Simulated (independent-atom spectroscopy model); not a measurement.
**Simulated characterisation of Ta₂Se**

Density 13.073 g/cm³ (from a cell in the Crystallography Open Database); formula mass 441 g/mol; mass fractions Ta 82.1 %, Se 17.9 %.

**Microprobe k-ratios.** Simulated microprobe data: single-scattering Monte Carlo (8000 tracks, Dirac elastic cross sections, Joy-Luo stopping), k-ratios against notional pure-element standards, absorption on the way out, no fluorescence or Coster-Kronig feeding. H to Be give no line.

Beam 10 keV at normal incidence, take-off angle 40°.

| line | mass share (%) | k-ratio | k / mass fraction | escaping fraction | mean depth (nm) |
| --- | --- | --- | --- | --- | --- |
| Ta Mα | 82.1 | 0.741 | 0.90 | 0.78 | 73 |
| Se Lα | 17.9 | 0.186 | 1.04 | 0.78 | 75 |

**Electron backscattering and penetration.** Simulated by single-scattering Monte Carlo in a thick homogeneous target (6000 tracks per energy, so values carry statistical noise): Dirac partial-wave elastic cross sections of free atoms and continuous slowing down by the Joy-Luo formula, without straggling or secondary electrons. Tracks are followed down to 3 % of the beam energy or 100 eV, whichever is larger.

Beam tilt 0° from the normal.

| beam (keV) | backscatter coefficient | mean exit energy / beam energy | depth holding 99 % of tracks (nm) | median deposition depth (nm) | radius holding 90 % of exits (nm) |
| --- | --- | --- | --- | --- | --- |
| 2 | 0.42 | 0.72 | 30 | 8.0 | 13 |
| 7 | 0.43 | 0.75 | 150 | 44 | 74 |
| 50 | 0.45 | 0.77 | 3300 | 940 | 1700 |

Time and hardware: of two timed runs behind this (inputs of 6 atoms), the shorter took 0.41 s of wall time and the longer 1.7 s, on one thread of Intel Xeon at 2.6 GHz (Ice Lake). The hosts were shared with other jobs, which can slow a run.
